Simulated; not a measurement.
Computed with an electronic-structure code (plane waves, PAW, 600 eV cutoff): PBEsol, scalar-relativistic, collinear spin, 6×6×6 k-mesh, Gaussian smearing of 0.05 eV; PAW files: the program's generated set soft_2.

The calculation on X3Co, where X is one element, gave:

```yaml
Space_group: Pm-3m (No. 221)
Conventional_cell: a = 5.056 Å, b = 5.056 Å, c = 5.056 Å, α = 90.00°, β = 90.00°, γ = 90.00°
Volume: 32.30 Å³/atom
Band_gap: zero (metallic)
Density_of_states_at_the_Fermi_level: 1.6 states/(eV·atom)
Magnetic_state: ferromagnetic (the only order tried)
Site_spin_moments: Co 1.53 μB
Spin_moment_of_the_cell: 1.33 μB
f_electrons_orthogonalised_atomic_orbitals: X 0.38
Formation_energy_from_the_elements_0_K_uncorrected: 0.54 eV/atom (unstable against the elements)
```

Sites: X on 3c, Co on 1a.

**Question.** Which element is X?
A. Th
B. Ra
C. Fr
D. Ac

**Answer.** D. X is Ac, so the compound is Ac3Co.

The structure was built from a prototype; whether the compound forms in it isn't claimed.

Scalar-relativistic only: spin–orbit splittings of the heavy atoms' levels are missing. The run wasn't fully tested for a lower electronic state. Site moments are of spin, integrated over atomic spheres. Only parallel moments were tried, so the real magnetic order may be another.

The run behind this (4 atoms in its input, 3 SCF iterations) took 68 s on 4 threads (processor not recorded). The program was a development build.
